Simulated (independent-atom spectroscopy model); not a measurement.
**Photoelectron survey of Ca₇H₁₂Cl₂**

Material: Ca₇H₁₂Cl₂, density 2.188 g/cm³ (from a DFT-relaxed cell). Simulated without chemical shifts from Dirac-Slater cross sections, dipole angular factors and TPP-2M paths; analyser transmission is flat. The TPP-2M gap parameter is set to 0, which shortens the paths if the solid is an insulator. Listed are full shells bound by more than 14 eV, with kinetic energy above 150 eV and area above 1 % of the strongest (a doublet is listed only if both partners pass the cuts on binding and kinetic energy, and then whole if its stronger partner passes 1 %); Auger lines and the 2s levels of N, O and F are left out, and shallow levels are bands in real solids.

Conditions: photon energy 1486.7 eV, 45° between source and analyser.

| binding energy (eV) | assignment | relative intensity |
| --- | --- | --- |
| 18.0 | Cl 3s | 1.7 |
| 25.4 | Ca 3p | 18.7 |
| 44.3 | Ca 3s | 11.6 |
| 200.0 | Cl 2p3/2 | 14.6 |
| 202.0 | Cl 2p1/2 | 7.5 |
| 270.0 | Cl 2s | 14.1 |
| 346.2 | Ca 2p3/2 | 100.0 |
| 349.7 | Ca 2p1/2 | 51.3 |
| 438.4 | Ca 2s | 67.3 |

No peak is listed for H: its lines are not excited, lie outside the range or fall under the cut.
